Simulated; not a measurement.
## AlH₃: rattling a relaxed structure

It was reached by relaxing an invented guess, and it needn't be the stable form of this composition.

Method: DFT PBE, scalar-relativistic, plane waves, PAW. Settings: cutoff 420 eV, Γ-centred mesh 6×6×8 on the computed 8-atom cell, Gaussian smearing of 0.02 eV; no spin polarisation.

The cell below (8 atoms, space group P4/mbm (No. 127)) is relaxed within its symmetry.

```cif
data_structure
_symmetry_space_group_name_H-M 'P 1'
_symmetry_Int_Tables_number 1
_cell_length_a 4.7164
_cell_length_b 4.7164
_cell_length_c 3.4303
_cell_angle_alpha 90.000
_cell_angle_beta 90.000
_cell_angle_gamma 90.000
_cell_volume 76.31
loop_
_atom_site_label
_atom_site_type_symbol
_atom_site_fract_x
_atom_site_fract_y
_atom_site_fract_z
_atom_site_occupancy
Al1 Al 0.50000 0.50000 0.50000 1
Al2 Al 0.00000 0.00000 0.50000 1
H1 H 0.18841 0.68841 0.50000 1
H2 H 0.31159 0.18841 0.50000 1
H3 H 0.81159 0.31159 0.50000 1
H4 H 0.68841 0.81159 0.50000 1
H5 H 0.50000 0.50000 0.00000 1
H6 H 0.00000 0.00000 0.00000 1
```

For the test it was strained at random (σ = 1.5 % a component), the atoms were moved at random (σ = 0.05 Å), and all was relaxed again on a coarse 4×4×4 mesh (in the run’s order of axes) with 0.10 eV smearing, with no symmetry imposed.

Q: What happens?

A: It returns, within 1 meV/atom of the unmoved cell on that mesh and with the same symmetry when read at 0.1 Å. No instability shows in this cell; modes of other wave vectors, which need another repeat, aren't tested.

Wall time of the runs with 8 atoms in the input, where recorded: PBE single point, 1.2 s; PBE cell relaxation (2 runs), 6.7 to 21 s each. They ran on one thread of Arm Neoverse V1. Launch command: `dft run input.yaml --threads 1 --pin off --max-ram 2560MiB --backend cpu --events-out ev --progress --plain --runs-dir out`. Each time covers all that its run computed. The hosts were shared with other jobs. The program was a development build.
